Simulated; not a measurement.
A starting guess for In2O3:

```yaml
crystal:
  lattice:
    - [-5.05850, 5.05850, 5.05850]
    - [5.05850, -5.05850, 5.05850]
    - [5.05850, 5.05850, -5.05850]
  atoms:
    - { symbol: In, position: [0.50000, 0.50000, 0.50000] }
    - { symbol: In, position: [0.50000, 0.00000, 0.00000] }
    - { symbol: In, position: [0.00000, 0.50000, 0.00000] }
    - { symbol: In, position: [0.00000, 0.00000, 0.50000] }
    - { symbol: In, position: [0.25000, 0.71630, 0.46630] }
    - { symbol: In, position: [0.75000, 0.78370, 0.03370] }
    - { symbol: In, position: [0.46630, 0.25000, 0.71630] }
    - { symbol: In, position: [0.03370, 0.75000, 0.78370] }
    - { symbol: In, position: [0.71630, 0.46630, 0.25000] }
    - { symbol: In, position: [0.78370, 0.03370, 0.75000] }
    - { symbol: In, position: [0.75000, 0.28370, 0.53370] }
    - { symbol: In, position: [0.25000, 0.21630, 0.96630] }
    - { symbol: In, position: [0.53370, 0.75000, 0.28370] }
    - { symbol: In, position: [0.96630, 0.25000, 0.21630] }
    - { symbol: In, position: [0.28370, 0.53370, 0.75000] }
    - { symbol: In, position: [0.21630, 0.96630, 0.25000] }
    - { symbol: O, position: [0.53540, 0.77080, 0.54700] }
    - { symbol: O, position: [0.72380, 0.98840, 0.95300] }
    - { symbol: O, position: [0.96460, 0.51160, 0.23540] }
    - { symbol: O, position: [0.77620, 0.72920, 0.26460] }
    - { symbol: O, position: [0.54700, 0.53540, 0.77080] }
    - { symbol: O, position: [0.95300, 0.72380, 0.98840] }
    - { symbol: O, position: [0.23540, 0.96460, 0.51160] }
    - { symbol: O, position: [0.26460, 0.77620, 0.72920] }
    - { symbol: O, position: [0.77080, 0.54700, 0.53540] }
    - { symbol: O, position: [0.98840, 0.95300, 0.72380] }
    - { symbol: O, position: [0.51160, 0.23540, 0.96460] }
    - { symbol: O, position: [0.72920, 0.26460, 0.77620] }
    - { symbol: O, position: [0.46460, 0.22920, 0.45300] }
    - { symbol: O, position: [0.27620, 0.01160, 0.04700] }
    - { symbol: O, position: [0.03540, 0.48840, 0.76460] }
    - { symbol: O, position: [0.22380, 0.27080, 0.73540] }
    - { symbol: O, position: [0.45300, 0.46460, 0.22920] }
    - { symbol: O, position: [0.04700, 0.27620, 0.01160] }
    - { symbol: O, position: [0.76460, 0.03540, 0.48840] }
    - { symbol: O, position: [0.73540, 0.22380, 0.27080] }
    - { symbol: O, position: [0.22920, 0.45300, 0.46460] }
    - { symbol: O, position: [0.01160, 0.04700, 0.27620] }
    - { symbol: O, position: [0.48840, 0.76460, 0.03540] }
    - { symbol: O, position: [0.27080, 0.73540, 0.22380] }
```

What pressure and largest force component does PBE (plane waves, PAW) find here?

8.0 GPa and 0.26 eV/Å.

Cell and atoms are relaxed under the start's symmetry. What changes?

The volume grows by 5.2 % and the energy changes by -18 meV/atom; space group Ia-3. Structure at the end of this first relaxation, on a 4×4×4 k-mesh:
```yaml
crystal:
  lattice:
    - [-5.14446, 5.14446, 5.14446]
    - [5.14446, -5.14446, 5.14446]
    - [5.14446, 5.14446, -5.14446]
  atoms:
    - { symbol: In, position: [0.50000, 0.50000, 0.50000] }
    - { symbol: In, position: [0.50000, 0.00000, 0.00000] }
    - { symbol: In, position: [0.00000, 0.50000, 0.00000] }
    - { symbol: In, position: [0.00000, 0.00000, 0.50000] }
    - { symbol: In, position: [0.25000, 0.71613, 0.46613] }
    - { symbol: In, position: [0.75000, 0.78387, 0.03387] }
    - { symbol: In, position: [0.46613, 0.25000, 0.71613] }
    - { symbol: In, position: [0.03387, 0.75000, 0.78387] }
    - { symbol: In, position: [0.71613, 0.46613, 0.25000] }
    - { symbol: In, position: [0.78387, 0.03387, 0.75000] }
    - { symbol: In, position: [0.75000, 0.28387, 0.53387] }
    - { symbol: In, position: [0.25000, 0.21613, 0.96613] }
    - { symbol: In, position: [0.53387, 0.75000, 0.28387] }
    - { symbol: In, position: [0.96613, 0.25000, 0.21613] }
    - { symbol: In, position: [0.28387, 0.53387, 0.75000] }
    - { symbol: In, position: [0.21613, 0.96613, 0.25000] }
    - { symbol: O, position: [0.53700, 0.77215, 0.54424] }
    - { symbol: O, position: [0.72791, 0.99276, 0.95576] }
    - { symbol: O, position: [0.96300, 0.50724, 0.23515] }
    - { symbol: O, position: [0.77209, 0.72785, 0.26485] }
    - { symbol: O, position: [0.54424, 0.53700, 0.77215] }
    - { symbol: O, position: [0.95576, 0.72791, 0.99276] }
    - { symbol: O, position: [0.23515, 0.96300, 0.50724] }
    - { symbol: O, position: [0.26485, 0.77209, 0.72785] }
    - { symbol: O, position: [0.77215, 0.54424, 0.53700] }
    - { symbol: O, position: [0.99276, 0.95576, 0.72791] }
    - { symbol: O, position: [0.50724, 0.23515, 0.96300] }
    - { symbol: O, position: [0.72785, 0.26485, 0.77209] }
    - { symbol: O, position: [0.46300, 0.22785, 0.45576] }
    - { symbol: O, position: [0.27209, 0.00724, 0.04424] }
    - { symbol: O, position: [0.03700, 0.49276, 0.76485] }
    - { symbol: O, position: [0.22791, 0.27215, 0.73515] }
    - { symbol: O, position: [0.45576, 0.46300, 0.22785] }
    - { symbol: O, position: [0.04424, 0.27209, 0.00724] }
    - { symbol: O, position: [0.76485, 0.03700, 0.49276] }
    - { symbol: O, position: [0.73515, 0.22791, 0.27215] }
    - { symbol: O, position: [0.22785, 0.45576, 0.46300] }
    - { symbol: O, position: [0.00724, 0.04424, 0.27209] }
    - { symbol: O, position: [0.49276, 0.76485, 0.03700] }
    - { symbol: O, position: [0.27215, 0.73515, 0.22791] }
```

Symmetry was held in the PBE relaxation.

Potentials: the later of the program's two PAW sets.
